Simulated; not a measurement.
An input:

Input:
```yaml
crystal:
  lattice:
    - [1.9121539422, -5.3471836928, 0.0]
    - [1.9121539422, 5.3471836928, 0.0]
    - [0.0, 0.0, 12.6530951952]
  atoms:
    - { symbol: Si, position: [0.7570048037, 0.2429951963, 0.9451208831] }
    - { symbol: Si, position: [0.2429951963, 0.7570048037, 0.0548791169] }
    - { symbol: Si, position: [0.2429951963, 0.7570048037, 0.4451208831] }
    - { symbol: Si, position: [0.7570048037, 0.2429951963, 0.5548791169] }
    - { symbol: Si, position: [0.4287583186, 0.5712416814, 0.1571899812] }
    - { symbol: Si, position: [0.5712416814, 0.4287583186, 0.8428100188] }
    - { symbol: Si, position: [0.5712416814, 0.4287583186, 0.6571899812] }
    - { symbol: Si, position: [0.4287583186, 0.5712416814, 0.3428100188] }
    - { symbol: Si, position: [0.9711860398, 0.0288139602, 0.9093775387] }
    - { symbol: Si, position: [0.0288139602, 0.9711860398, 0.0906224613] }
    - { symbol: Si, position: [0.0288139602, 0.9711860398, 0.4093775387] }
    - { symbol: Si, position: [0.9711860398, 0.0288139602, 0.5906224613] }
kpoints:
  mp_grid: { grid: [8, 8, 3] }
basis: { xc_grid: 2 }
hamiltonian:
  xc: pbesol
  pseudopotentials: { paw: { folder: ./paw }, kind: paw }
scf:
  occupations: { method: gaussian, width: 0.01 }
relax:
  f_tol: 0.002
  max_steps: 60
  cell: { stress_tol: 0.008 }
output: { eigenvalues: true }
```

### Question
How many symmetry operations and irreducible k-points will the run report?

### Answer
8 operations, 42 of 192 k-points.

### Question
With a cutoff of 420 eV, how many plane waves at Γ?

### Answer
5069.

It took around 50 core-seconds (rough) on shared server cores.

Space group Cmcm. The first step of the workflow began from a Materials Project structure, measured or hypothetical; the Crystallography Open Database copy checked does not list it. It is not the phase usual at ambient conditions (space group No. 227). The PBEsol relaxation kept the symmetry of its start; whether a distortion lowers the energy is not shown.

Potentials: the earlier of the program's two PAW sets. The files were generated under PBE; for other functionals the program regenerates the frozen cores, and for LDA and PBEsol the local potential too.

The program is a plane-wave DFT code.
